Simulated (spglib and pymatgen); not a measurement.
Film: SnP, Fm-3m (No. 225), a = b = c = 5.5587 Å, α = β = γ = 90.00°.

Substrate: AlN, P6₃mc (No. 186), a = b = 3.1286 Å, c = 5.0170 Å, α = β = 90.00°, γ = 120.00°; face (100).

### Question
How well do low-index faces of SnP match AlN (100)? Give a small common cell within about 3 % in length and 1 % in angle.

### Answer
This is not unique; one that fits is lattice matching after Zur and McGill, cells up to 250 Å², about 3 % in length and 1 % in angle, strain as put on the film; geometry alone, chemistry at the interface ignored.

```json
[
 {"film face": "(001)", "film meshes": "12", "substrate meshes": "12", "area (Å²)": "188.4", "side 1 (Å)": "11.83", "side 2 (Å)": "16.43", "angle (°)": "75.8", "strain 1 (%)": "+0.3", "strain 2 (%)": "+1.4"},
 {"film face": "(110)", "film meshes": "9", "substrate meshes": "12", "area (Å²)": "188.4", "side 1 (Å)": "9.39", "side 2 (Å)": "20.07", "angle (°)": "90.0", "strain 1 (%)": "-2.5", "strain 2 (%)": "-1.7"},
 {"film face": "(111)", "film meshes": "15", "substrate meshes": "13", "area (Å²)": "204.0", "side 1 (Å)": "10.64", "side 2 (Å)": "19.57", "angle (°)": "78.4", "strain 1 (%)": "+2.3", "strain 2 (%)": "-0.4"},
 {"film face": "(211)", "film meshes": "4", "substrate meshes": "10", "area (Å²)": "157.0", "side 1 (Å)": "10.51", "side 2 (Å)": "15.64", "angle (°)": "72.7", "strain 1 (%)": "+1.1", "strain 2 (%)": "+2.8"}
]
```

AlN: The structure is the DFT-relaxed one (GGA, GGA+U or r2SCAN) of Materials Project entry mp-661.

The structure is the DFT-relaxed one (GGA, GGA+U or r2SCAN) of Materials Project entry mp-475. Analysis: spglib and pymatgen, 0.01 Å.
